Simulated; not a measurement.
Free-standing sheets of BaO, P-3m1 layer and CaS, P-3m1 layer are relaxed with DFT-PBE with PAW potentials. Aligned at the vacuum level, what band offsets and what type of junction result?

BaO: VBM -2.62, CBM -1.09 eV; CaS: VBM -5.52, CBM -1.80 eV. Valence offset 2.91 eV (BaO higher), conduction offset 0.71 eV (CaS lower): type II (staggered).

Mismatch of the primitive lattice constants: 4.423 against 4.690 Å, 5.7 %.

Natural alignment of Kohn–Sham levels: no interface dipole, strain or quasiparticle shift.

All cells were relaxed under the symmetry of their starts (and spin orders); stability against distortions was not tested throughout. Scalar-relativistic: spin–orbit coupling is off unless named, which matters more the heavier the elements. Constructed layers (a layer type filled with these elements): BaO, P-3m1 layer; CaS, P-3m1 layer.

Potentials: the later of the program's two PAW sets.

Edges and masses are those of Kohn–Sham bands, whose gap is no quasiparticle gap.
